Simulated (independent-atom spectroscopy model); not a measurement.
## Ion backscattering of LaSiRh

Material: LaSiRh, density 6.867 g/cm³ (from a DFT-relaxed cell). Calculated for a thin film: kinematic factor at the mean atomic weight, Rutherford cross section in the laboratory frame with L'Ecuyer screening, area = atoms × cross section. Energy loss, isotope splitting and nuclear resonances are left out, resolution is ideal, and atoms about as light as the ion give no peak.

Conditions: 0.2 MeV ¹H ions, scattering angle 150°.

```
energy (keV)  assignment  relative intensity  kinematic factor  cross section (b/sr)
       174.9          Si                 6.3            0.8747                  7.22
       192.8          Rh                63.3            0.9641                  72.4
       194.7          La               100.0            0.9733                   114
```
